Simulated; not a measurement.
GdMg (CsCl type, Pm-3m) at seven volumes, plane-wave PAW r²SCAN, scaled uniformly. One row is withheld.

```tsv
V (Å³/atom)	P (GPa)
25.657	?
26.502	2.85
27.348	1.33
28.194	0.00
29.040	-1.17
29.886	-2.19
30.731	-3.08
```

Task: Fit the shown pressures and predict the withheld one.

Result: P = (3/2)B₀(x^(7/2) − x^(5/2))[1 + (3/4)(B′ − 4)(x − 1)] with x = (V₀/V)^(2/3). Least squares on the six rows gives V₀ = 28.192 Å³/atom, B₀ = 41.5 GPa, B′ = 3.43. At V = 25.657, x = 1.0648 and P = 4.59 GPa. The run itself gave 4.58 GPa.

The workflow started from a Materials Project entry (that database holds measured and hypothetical structures alike); the Crystallography Open Database files this formula in space group No. 221, but the cells were not matched. Whether it is the stable phase at ambient conditions was not checked. Symmetry was held in the r²SCAN relaxation; whether a distortion lowers the energy is not shown. The final state is ferromagnetic, chosen from 3 collinear starts compared on coarse meshes (ties went to the first, and starts can fall back to one state), not a proven ground state. Caveat: open 4f shells can settle in a state that is not the lowest. Other orbital occupations within this spin state were not tried. No Hubbard U is applied. Spin–orbit coupling is left out wherever it is not named.

Potentials: the later of the program's two PAW sets.
